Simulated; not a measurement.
LiTiTe2 in space group P-3m1 (No. 164; Li on 1b, Ti on 1a, Te on 2d), DFT-PBE with PAW potentials, all energies at zero smearing, with the estimated change up to a 700 eV cutoff added, with one set of potentials and settings (totals compare only within such a set). Cell of 4 atoms (1 Li, 1 Ti, 2 Te): -16667.596 eV.

| element | reference phase | E (eV/atom) |
|---|---|---|
| Li | Fm-3m, 1 atoms in the cell | -204.6902 |
| Ti | P6/mmm, 3 atoms in the cell | -2499.6739 |
| Te | P3_221, 3 atoms in the cell | -6979.9590 |

Formation energy per atom, worked out: (-16667.596 − 1×(-204.6902) − 1×(-2499.6739) − 2×(-6979.9590))/4 = -0.828 eV/atom (-80 kJ per mol of atoms), at 0 K, without zero-point energy or fitted corrections.

The workflow started from a Materials Project entry (that database holds measured and hypothetical structures alike); the Crystallography Open Database copy checked does not list it. With Li and Ti taken as one species the cell has the higher symmetry P6_3/mmc, so it may be an ordered model of a mixed-site phase. Whether it is the stable phase at ambient conditions was not checked. The PBE relaxation kept the symmetry of its start; whether a distortion lowers the energy is not shown. Spin order of the final state: ferromagnetic, chosen from 5 collinear starts compared on coarse meshes (ties went to the first, and starts can fall back to one state), not a proven ground state. No Hubbard U is applied. The references are the lowest solids computed at this level, not always the standard phases. Scalar-relativistic: spin–orbit coupling is off unless named, which matters more the heavier the elements.

Potentials: the later of the program's two PAW sets.
